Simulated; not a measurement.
NaHO, first-principles data

NaHO:
```yaml
crystal:
  lattice:
    - [3.40358, 0.00000, 0.00000]
    - [0.00000, 3.37285, 0.00000]
    - [-1.61465, 0.00000, 5.43305]
  atoms:
    - { symbol: Na, position: [0.66573, 0.25000, 0.81844] }
    - { symbol: Na, position: [0.33427, 0.75000, 0.18156] }
    - { symbol: H, position: [0.96803, 0.25000, 0.42060] }
    - { symbol: H, position: [0.03197, 0.75000, 0.57940] }
    - { symbol: O, position: [0.14190, 0.75000, 0.75802] }
    - { symbol: O, position: [0.85810, 0.25000, 0.24198] }
```

Space group P2_1/m (No. 11); conventional cell a = 3.4036 Å, b = 3.3729 Å, c = 5.6679 Å, α = γ = 90.00°, β = 106.55°.

Method: PBEsol in a plane-wave PAW code. Structure relaxed to zero pressure with the same functional. Other levels are named where they apply.

Cell and energy:

- Volume per atom = 10.40 Å³
- Density = 2.13 g/cm³
- Formation energy from the elements (no fitted shifts) = -1.33 eV/atom

Electronic structure:

Band gap: 3.00 eV (smallest direct gap 3.00 eV)
Valence-band maximum: on the Γ–A line, 2 % of the way from Γ (k = -0.010, 0.000, 0.005 in fractions of the reciprocal vectors)
Conduction-band minimum: at Γ
Electron effective mass: 0.42, 0.45, 0.55 mₑ (principal values)
HSE06 gap on the PBEsol cell: 4.84 eV

Mechanics:

- Elastic constants (relaxed ions, GPa): C11 = 86.2, C22 = 89.5, C33 = 33.1, C12 = 22.4, C13 = 10.7, C23 = 9.5, C44 = 15.3, C55 = 3.4, C66 = 28.1, C15 = 3.3, C25 = -3.4, C35 = 6.0, C46 = -0.4
- Mechanical stability: stable (all eigenvalues of C positive)

Dielectric response:

- Electronic dielectric constant ε∞ (DFPT): 2.38 (xx), 2.54 (yy), 2.38 (zz)
- Born charges (a third of the trace): Na +1.03, H +0.29, O -1.32 e

Charges:

Bader charges: Na +0.86, H +0.50, O -1.36 e

The first step of the workflow began from a Materials Project structure, measured or hypothetical; the Crystallography Open Database files this formula in space group No. 11, but the cells were not matched. Whether it is the stable phase at ambient conditions was not checked. The cell was relaxed with PBEsol under the symmetry of its start; its stability against distortions is not shown here. The references are the lowest solids computed at this level, not always the standard phases (solids in place of the gases).

Potentials: the later of the program's two PAW sets.
